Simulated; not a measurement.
ZnO:
```yaml
crystal:
  lattice:
    - [0.00000, 2.13246, 2.13246]
    - [2.13246, 0.00000, 2.13246]
    - [2.13246, 2.13246, 0.00000]
  atoms:
    - { symbol: Zn, position: [0.50000, 0.50000, 0.50000] }
    - { symbol: O, position: [0.00000, 0.00000, 0.00000] }
```

x, y and z are the axes in which the lattice vectors are written.

Q: Give the high-frequency dielectric tensor and the Born effective charge tensors of the independent atoms from DFPT, the unnamed program at the PBEsol level (PAW).

A: 
ε∞:
```
5.45  0.00  0.00
0.00  5.45  0.00
0.00  0.00  5.45
```
Z* of atom 1 (Zn), rows: field, columns: displacement, in e:
```
2.41  0.00  0.00
0.00  2.41  0.00
0.00  0.00  2.41
```
Z* of atom 2 (O), rows: field, columns: displacement, in e:
```
-2.41   0.00   0.00
 0.00  -2.41   0.00
 0.00   0.00  -2.41
```

Space group Fm-3m (rock salt). This is a known high-pressure phase of the composition, computed here at zero pressure and temperature. The PBEsol relaxation kept the symmetry of its start; whether a distortion lowers the energy is not shown.

Potentials: the later of the program's two PAW sets.
